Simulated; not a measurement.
## YC12 and its competing phases

These are results of DFT PBE, scalar-relativistic, plane waves, PAW, not measurements. All cells share a 420 eV cutoff and Γ-centred k meshes spaced at most about 0.3 Å⁻¹ (about 0.25 or finer for metals, 2π included). No spin polarisation.

Energies over the elements count from the elements' standard structures at the same level, with no fitted energy shifts.

Temperature and zero-point effects are left out. No dispersion correction is applied, so the spacing and binding between layers, chains or molecules are poorly described (YC12 P-31m). The reference form of C is held partly by dispersion forces, which this level lacks.

The competitors are the elements and 5 reference phases of this chemical system (from databases or known types: Y2C, Y3C4, Y4C5, Y4C7, YC2), relaxed at the same level; other known phases may be missing.

The candidate was reached from: 4-connected net of one element, guests in its cages.

```yaml
crystal:
  lattice:
    - [8.10180, 0.00000, 0.00000]
    - [-4.05090, 7.01637, 0.00000]
    - [0.00000, 0.00000, 2.51717]
  atoms:
    - { symbol: Y, position: [0.00000, 0.00000, 0.50000] }
    - { symbol: C, position: [0.88711, 0.67990, 0.74786] }
    - { symbol: C, position: [0.79278, 0.67990, 0.25214] }
    - { symbol: C, position: [0.20722, 0.88711, 0.25214] }
    - { symbol: C, position: [0.79278, 0.11289, 0.74786] }
    - { symbol: C, position: [0.11289, 0.79278, 0.74786] }
    - { symbol: C, position: [0.67990, 0.79278, 0.25214] }
    - { symbol: C, position: [0.32010, 0.11289, 0.25214] }
    - { symbol: C, position: [0.20722, 0.32010, 0.74786] }
    - { symbol: C, position: [0.11289, 0.32010, 0.25214] }
    - { symbol: C, position: [0.67990, 0.88711, 0.74786] }
    - { symbol: C, position: [0.88711, 0.20722, 0.25214] }
    - { symbol: C, position: [0.32010, 0.20722, 0.74786] }
```

Problem. Is it stable, and against what?

Solution. Not stable. Its formation energy is 0.830 eV/atom. The lowest competing mixture at this composition is this:

```json
{"phase": "C", "space group": "-", "source": "element", "share of atoms": "0.7885", "ΔE_f (eV/atom)": "-0.0002"}
{"phase": "Y4C7", "space group": "P2_1/c (No. 14)", "source": "Materials Project", "share of atoms": "0.2115", "ΔE_f (eV/atom)": "-0.300"}
```

The lowest database cell of C (-0.0002) lies slightly below the reference, hence the non-zero entry.

The mixture lies at -0.064 eV/atom, and the candidate lies 0.89 eV/atom above it. The candidate matches no cell in the subsets of the Crystallography Open Database and the Materials Project at hand. A phase this far over the hull is unlikely to be made. 
